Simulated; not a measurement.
## Profile along the B–B line in hypothetical B (bcc, W type)

hypothetical B (bcc, W type), conventional cell a = 2.3067 Å, b = 2.3067 Å, c = 2.3067 Å, α = 90.00°, β = 90.00°, γ = 90.00°. The calculation uses the primitive cell of 1 atom, to which meshes and values per cell refer.

Fields along a shortest B–B line of a {211} plane (2.00 Å), from B to B, interpolated on the slice's grid (step about 0.1 Å). All values below come from PBE (plane waves to 420 eV, PAW, scalar-relativistic). k mesh 28×28×28. Near the nuclei the fields are pseudised (PAW); where an atom keeps semicore shells as valence, they peak there. B was placed on the bcc prototype; in this space group it isn't among the measured cells at hand, so it is a hypothetical phase, unless it forms under other conditions; the measured ambient cells at hand have space group No. 166. B was relaxed with its symmetry unable to fall.

| distance from B (Å) | valence electron density (e/Å³) | electron localisation function |
|---|---|---|
| 0.00 | 0.23 | x |
| 0.10 | 0.28 | x |
| 0.20 | 0.40 | x |
| 0.30 | 0.53 | x |
| 0.40 | 0.63 | x |
| 0.50 | 0.66 | 0.40 |
| 0.60 | 0.64 | 0.55 |
| 0.70 | 0.60 | 0.63 |
| 0.80 | 0.55 | 0.65 |
| 0.90 | 0.52 | 0.64 |
| 1.00 | 0.51 | 0.64 |
| 1.10 | 0.52 | 0.64 |
| 1.20 | 0.55 | 0.65 |
| 1.30 | 0.60 | 0.63 |
| 1.40 | 0.64 | 0.55 |
| 1.50 | 0.66 | 0.40 |
| 1.60 | 0.63 | x |
| 1.70 | 0.53 | x |
| 1.80 | 0.40 | x |
| 1.90 | 0.28 | x |
| 2.00 | 0.23 | x |

x: too close to a nucleus for the ELF to mean much.

Density on the B–B line (2.00 Å) at its midpoint: 0.51 e/Å³. ELF at that point: 0.64. ELF maximum in the middle third of the B–B line: 0.65, 0.8 Å from B.
